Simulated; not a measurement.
Mo₂N (anti-anatase, I4_1/amd) under volume change, DFT-LDA with PAW potentials, shape and atoms relaxed at each volume.

```json
[
 {"V (Å³/atom)": "10.532", "E − E(relaxed) (meV/atom)": "115.2", "P (GPa)": "38.61"},
 {"V (Å³/atom)": "10.879", "E − E(relaxed) (meV/atom)": "48.2", "P (GPa)": "23.57"},
 {"V (Å³/atom)": "11.226", "E − E(relaxed) (meV/atom)": "(withheld)", "P (GPa)": "(withheld)"},
 {"V (Å³/atom)": "11.574", "E − E(relaxed) (meV/atom)": "0.0", "P (GPa)": "0.00"},
 {"V (Å³/atom)": "11.921", "E − E(relaxed) (meV/atom)": "10.1", "P (GPa)": "-9.08"},
 {"V (Å³/atom)": "12.268", "E − E(relaxed) (meV/atom)": "38.1", "P (GPa)": "-16.54"},
 {"V (Å³/atom)": "12.615", "E − E(relaxed) (meV/atom)": "(withheld)", "P (GPa)": "(withheld)"}
]
```

Problem. Complete the blanks.

Solution. 
- 12.615, E − E(relaxed) (meV/atom): 81.0
- 12.615, P (GPa): -22.88
- 11.226, E − E(relaxed) (meV/atom): 11.4
- 11.226, P (GPa): 10.80

Problem. What does a third-order Birch–Murnaghan fit give for V₀, B₀ and B′?

Solution. V₀ = 11.57 Å³/atom, B₀ = 327 GPa, B′ = 4.8.

The workflow started from a Materials Project entry (that database holds measured and hypothetical structures alike); the Crystallography Open Database files this formula in space group No. 141, but the cells were not matched. Its standing as an ambient phase is unchecked. The LDA relaxation kept the symmetry of its start; of distortions, only those at the zone centre were tested, and some modes there are weakly imaginary. The run is not spin-polarised.

Potentials: the earlier of the program's two PAW sets. The files were generated under PBE; for other functionals the program regenerates the frozen cores, and for LDA and PBEsol the local potential too.
